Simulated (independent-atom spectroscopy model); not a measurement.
Simulated ion backscattering from a thin film (Rutherford cross sections with L'Ecuyer screening, mean atomic weights, no energy loss or resonances); ideal resolution, and atoms about as light as the ion give no peak. Conditions: 2 MeV ⁴He ions, scattering angle 170°.

Question: Which composition gives this spectrum?

| energy (keV) | relative intensity |
| --- | --- |
| 1766 | 100.0 |
| 1819 | 56.8 |

In this model the signal per atom, relative to the largest, is 0.587 for the peak at 1766, 1.00 for the peak at 1819.

A. ErTe₃
B. Er₂Te₃
C. ErTe₂
D. ErTe

Answer: A. Assignments: 1766 Te, 1819 Er. Intensity over signal per atom gives Te 100.0/0.587 ≈ 170, Er 56.8/1.00 ≈ 57, in the ratio 3 : 1.
